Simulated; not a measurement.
TiPbO$_{3}$ (cubic perovskite)

```
CELL_PARAMETERS angstrom
      3.96654     0.00000     0.00000
      0.00000     3.96654     0.00000
      0.00000     0.00000     3.96654
ATOMIC_POSITIONS crystal
  Pb 0.00000 0.00000 0.00000
  Ti 0.50000 0.50000 0.50000
  O  0.00000 0.50000 0.50000
  O  0.50000 0.50000 0.00000
  O  0.50000 0.00000 0.50000
```

Scan: atom 3 (O, nearest neighbour Ti at 1.983 Å; its periodic images, 4.0 Å or more away, move with it) is displaced along Cartesian [111], direction (0.577, 0.577, 0.577) in Cartesian axes, by s. The other atoms stay.

Method: PBE (plane waves to 420 eV, PAW, scalar-relativistic). k mesh 7×7×7 (Γ-centred), Fermi-Dirac smearing 0.05 eV. The energy includes the smearing's −TS. Spin-orbit coupling is left out, though Pb is heavy. The PAW data are the program's earlier set. This is a high-temperature form of TiPbO3. TiPbO3 is run without spin polarisation. TiPbO3 was relaxed with its symmetry unable to fall. The zero of ΔE is the undisplaced structure.

| s (Å) | ΔE (meV/cell) |
|---|---|
| -0.590 | 1030 |
| -0.472 | 617 |
| -0.354 | 325 |
| -0.236 | 137 |
| -0.118 | 33 |
| 0.000 | 0 |
| 0.118 | 33 |
| 0.236 | 137 |
| 0.354 | 325 |
| 0.472 | 617 |
| 0.590 | 1030 |

Question: What force constant k = d²E/ds² at s = 0 does the table give?

Answer: 4.6 eV/Å². It is the second difference of the nearest points, corrected with the next pair.

Question: With k = 4.65 eV/Å² from the forces, is the well harmonic out to s = 0.590 Å?

Answer: ½ks² = 810 meV/cell against the computed 1030 meV/cell, so the well is stiffer than harmonic there.

(A displaced cell: forces are minus the slopes of the energy, force constants its curvatures, and phonons follow from these.)
